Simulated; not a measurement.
Values for one crystal, relaxed and computed with plane-wave PAW PBEsol; other levels are named.

```yaml
volume_per_atom: 15.90 Å³
band_gap: 0.96 eV (direct)
electron_effective_mass: 0.086, 0.10, 0.10 mₑ (principal values)
Gap with spin–orbit coupling: 0.95 eV
conduction_band_minimum: at Γ
Pressure derivative B′: 4.6
Hole effective mass, band 1 of 2 at the edge: 1.3 along x, 1.2 along z (mₑ)
```

**Question.** Pick the material that matches.
A) SnC, wurtzite
B) B4C, Cm (Pearson symbol mS30)
C) SiBCN, R3m (B on 3a, N on 3a, Si on 3a, C on 3a)
D) SiC, 6H polytype

**Answer.** A, SnC, wurtzite

Space group P6_3mc (wurtzite). The start of the workflow was typed in or built on a structure type; neither database checked (COD, Materials Project) lists it. Its standing as an ambient phase is unchecked. The PBEsol relaxation kept the symmetry of its start; of distortions, only those at the zone centre were tested. Its formation energy is positive at this level, so the cell may be metastable or incomplete. Scalar-relativistic: spin–orbit coupling is off unless named, which matters more the heavier the elements.

Potentials: the earlier of the program's two PAW sets. The files were generated under PBE; for other functionals the program regenerates the frozen cores, and for LDA and PBEsol the local potential too.
